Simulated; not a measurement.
Values for one crystal, relaxed and computed with PBEsol in a plane-wave PAW code; other levels are named.

Volume per atom: 13.83 Å³
Electronic character: metallic (no gap)
Bulk modulus (Birch–Murnaghan fit): 303 GPa
Pressure derivative B′: 4.9
Density of states at the Fermi level: 1.3 states/eV per atom (mean over ±0.08 eV)

Task: Which compound is it?
(A) Ru, body-centred tetragonal
(B) Ce, fcc (Cu type)
(C) Ba, bcc (W type)
(D) Ag, simple cubic

Result: A, Ru, body-centred tetragonal

Space group I4/mmm (body-centred tetragonal). The start of the workflow was typed in or built on a structure type; neither database checked (COD, Materials Project) lists it. It is not the phase usual at ambient conditions (space group No. 194). The PBEsol relaxation kept the symmetry of its start; its stability against distortions is not shown here. Spin order of the final state: ferromagnetic, chosen from 4 collinear starts compared on coarse meshes (ties went to the first, and starts can fall back to one state), not a proven ground state. Spin–orbit coupling is left out wherever it is not named.

Potentials: the earlier of the program's two PAW sets. The files were generated under PBE; for other functionals the program regenerates the frozen cores, and for LDA and PBEsol the local potential too.
